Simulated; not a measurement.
Al2O3:
```
CELL_PARAMETERS angstrom
      2.91808     0.00000     0.00000
     -1.45904     2.52713     0.00000
      0.00000     0.00000    35.00000
ATOMIC_POSITIONS crystal
  O  0.66667 0.33333 0.43951
  Al 0.00000 0.00000 0.45698
  O  0.00000 0.00000 0.50524
  Al 0.33333 0.66667 0.54193
  O  0.66667 0.33333 0.56049
```
The layer is periodic in x and y and isolated along z.

Relaxed with r²SCAN+D4. Special points in fractions of this cell's reciprocal vectors: Γ (0.000, 0.000, 0.000); M (0.500, 0.000, 0.000); K (0.333, 0.333, 0.000).

### Question
List the band energies nearest the valence-band maximum at these points for plane-wave PAW r²SCAN+D4.

### Answer
In eV from the valence-band maximum; about four levels below (degenerate sets whole) and, above, only the conduction-band minimum, none deeper than 8.9 eV; … stands for higher levels left out; points with the same levels are listed once.

| k | below | above |
|---|---|---|
| Γ | -1.44 -1.44 -0.74 -0.65 -0.65 | 3.21 … |
| M | -2.60 -2.40 -1.06 -0.32 | … |
| K | -3.31 -2.66 -2.08 0.00 | … |

Space group P3m1 (polar In2Se3 (zinc-blende-like)-type). The layer was typed in or built on a layer type; whether it exists free-standing was not checked. The cell was relaxed with r²SCAN+D4 under the symmetry of its start; whether a distortion lowers the energy is not shown.

Potentials: the later of the program's two PAW sets.
